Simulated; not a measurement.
W₂CO₂:
```xyz
5
Lattice="3.1097 0.0000 0.0000 -1.5549 2.6931 0.0000 0.0000 0.0000 35.0000" Properties=species:S:1:pos:R:3 pbc="T T F"
O      0.0000     1.7954    15.2572
W      1.5549     0.8977    16.3937
C      0.0000     0.0000    17.5000
W      0.0000     1.7954    18.6063
O      1.5549     0.8977    19.7428
```
The layer is periodic in x and y and isolated along z.

Relaxed with PBE.

Q: All from PBE in a plane-wave PAW code, unless another level is named. Give the highest zone-centre frequency.

A: 778 cm⁻¹.

Q: Give the dynamical stability at Γ.

A: no clearly imaginary mode.

Space group P-3m1 (M2XT2 MXene (fcc sites)-type). The layer was typed in or built on a layer type; whether it exists free-standing was not checked. The PBE relaxation kept the symmetry of its start. The run is not spin-polarised. No Hubbard U is applied. As this level gives no gap, phonon frequencies hold no LO–TO term and depend on the k-mesh and smearing (Fermi–Dirac, 0.1 eV here). Spin–orbit coupling is left out wherever it is not named.

Potentials: the later of the program's two PAW sets.
